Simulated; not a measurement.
ScAs:
```
ScAs
1.0
    0.00000     2.70534     2.70534
    2.70534     0.00000     2.70534
    2.70534     2.70534     0.00000
As Sc
1 1
Direct
  0.50000   0.50000   0.50000
  0.00000   0.00000   0.00000
```

Relaxed with plane-wave PAW PBEsol. Indices refer to the conventional cell of Fm-3m, a = 5.411 Å, b = 5.411 Å, c = 5.411 Å, α = 90.00°, β = 90.00°, γ = 90.00°.

Task: Simulate the powder diffraction pattern (Fe Kα, λ = 1.93735 Å; lines above 1 %) up to 2θ = 90°.

Result: Simulated powder pattern, Fe Kα, λ = 1.93735 Å (kinematic, ideal powder, no thermal factors, no anomalous dispersion; the 30 strongest lines at most, above 1 %, up to 2θ = 90°):

| 2θ (°) | d (Å) | I/Imax (%) | hkl |
|---|---|---|---|
| 36.13 | 3.124 | 14 | (111) |
| 41.96 | 2.705 | 100 | (200) |
| 60.85 | 1.913 | 67 | (220) |
| 72.85 | 1.631 | 6.9 | (311) |
| 76.66 | 1.562 | 23 | (222) |

The workflow started from an entry of the Crystallography Open Database (COD). Whether it is the stable phase at ambient conditions was not checked. The PBEsol relaxation kept the symmetry of its start; its stability against distortions is not shown here. The run is not spin-polarised.

Potentials: the later of the program's two PAW sets.
